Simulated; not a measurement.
### Question
NaGa4 in space group I4/mmm (No. 139; Na on 2a, Ga on 4d, Ga on 4e) is relaxed with the unnamed program at the PBE level (PAW). What lattice parameters of the conventional cell result?

### Answer
a = 4.275 Å, c = 11.338 Å.

### Question
Give the free coordinates with the occupied sites.

### Answer
In one choice of origin and axes:

| atom | site | symmetry | x | y | z |
|---|---|---|---|---|---|
| Na | 2a | 4/mmm | 0.0000 | 0.0000 | 0.0000 |
| Ga | 4d | -4m2 | 0.0000 | 0.5000 | 0.2500 |
| Ga | 4e | 4mm | 0.0000 | 0.0000 | 0.3894 |

The workflow started from a Materials Project entry (that database holds measured and hypothetical structures alike); the Crystallography Open Database files this formula in space group No. 139, but the cells were not matched. Whether it is the stable phase at ambient conditions was not checked. The PBE relaxation kept the symmetry of its start; whether a distortion lowers the energy is not shown. Axis ratios of metals converge slowly with the k-mesh, so a and c are less sure than the volume.

Potentials: the later of the program's two PAW sets.
